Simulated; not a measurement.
Data:

Relaxed hypothetical W2N (space group P4/mmm):

```xyz
6
Lattice="5.8810 0.0000 0.0000 2.9405 2.9405 0.0000 0.0000 0.0000 4.1292" Properties=species:S:1:pos:R:3 pbc="T T T"
W      0.0000     0.0000     0.0000
W      2.9405     0.0000     0.0000
W      7.3513     1.4703     2.0646
W      4.4108     1.4703     2.0646
N      7.3513     1.4703     0.0000
N      4.4108     1.4703     0.0000
```

The atoms are displaced by Q × the pattern below (from a DFPT mode at M = (0.5, 0.5, 0.0), largest move 1; Q in Å), at fixed cell. It is one choice among 2 degenerate patterns. (q is in reciprocal vectors of the primitive cell; the cell shown is doubled to hold the pattern.)

```tsv
atom	x	y	z
W1	0.000	0.628	0.000
W2	0.000	-0.628	0.000
W3	0.035	0.000	0.000
W4	-0.035	0.000	0.000
N5	1.000	0.000	0.000
N6	-1.000	0.000	0.000
```

Level of theory: LDA (plane waves to 420 eV, PAW, scalar-relativistic). k mesh 16×16×11 (Γ-centred), Fermi-Dirac smearing 0.05 eV. The energy includes the smearing's −TS. Left out: 2 of 13 points, with atoms too close for the PAW data. With partly filled bands, energies and forces of such displacements shift with the k mesh and the smearing. Spin-orbit coupling is left out, though W is heavy. The relaxation of W2N began in P4/nmm and ended in this group. W2N is run without spin polarisation. W2N was placed on the given prototype; in this space group it isn't among the measured cells at hand, so it is a hypothetical phase, unless it forms under other conditions. W2N was relaxed with its symmetry unable to fall. ΔE is measured from the undisplaced structure.

The scan covers Q from -0.367 to 0.367 Å in 11 points.

Problem. Which space group does the distorted structure have?

Solution. Cmmm (No. 65), lowered from P4/mmm.

Problem. Is this a single well or a double well?

Solution. A double well: the undisplaced structure is a maximum between two minima.

Problem. By a smooth curve through the points, how far does the most displaced atom move to reach the deepest minimum?

Solution. 0.18 Å from zero.

Problem. By a smooth curve, how deep is the well, measured from the undisplaced structure?

Solution. 166 meV/cell, cell held fixed.

Problem. What is the energy change at Q = 0.367 Å?

Solution. 680 meV/cell.

(For displaced atoms, the force is minus the slope of the energy, and its curvature is a force constant, which sets phonon frequencies.)
